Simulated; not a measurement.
KF (rock salt, Fm-3m) under volume change, PBEsol in a plane-wave PAW code, scaled uniformly.

```
V (Å³/atom)  E − E(relaxed) (meV/atom)  P (GPa)  gap on the k-mesh (eV)
-----------  -------------------------  -------  ----------------------
16.998                            18.9     3.95                    6.66
17.558                             7.9     2.39                    6.48
18.119                             ___      ___                     ___
18.679                             0.0     0.00                    6.15
19.239                             ___      ___                     ___
19.800                             6.2    -1.67                    5.87
20.360                            13.2    -2.31                    5.74
```

Task: Fill in the missing entries.

Result: 
- 18.119, E − E(relaxed) (meV/atom): 1.9
- 18.119, P (GPa): 1.09
- 18.119, gap on the k-mesh (eV): 6.31
- 19.239, E − E(relaxed) (meV/atom): 1.7
- 19.239, P (GPa): -0.91
- 19.239, gap on the k-mesh (eV): 6.00

Task: What does a third-order Birch–Murnaghan fit give for V₀, B₀ and B′?

Result: V₀ = 18.68 Å³/atom, B₀ = 33.2 GPa, B′ = 5.0.

Task: How does the gap respond to pressure near equilibrium?

Result: dE_g/d ln V ≈ -5.1 eV, so dE_g/dP = −(dE_g/d ln V)/B₀ ≈ 150 meV/GPa (for the gap sampled on this mesh).

The PBEsol relaxation kept the symmetry of its start.

Potentials: the earlier of the program's two PAW sets. The files were generated under PBE; for other functionals the program regenerates the frozen cores, and for LDA and PBEsol the local potential too.
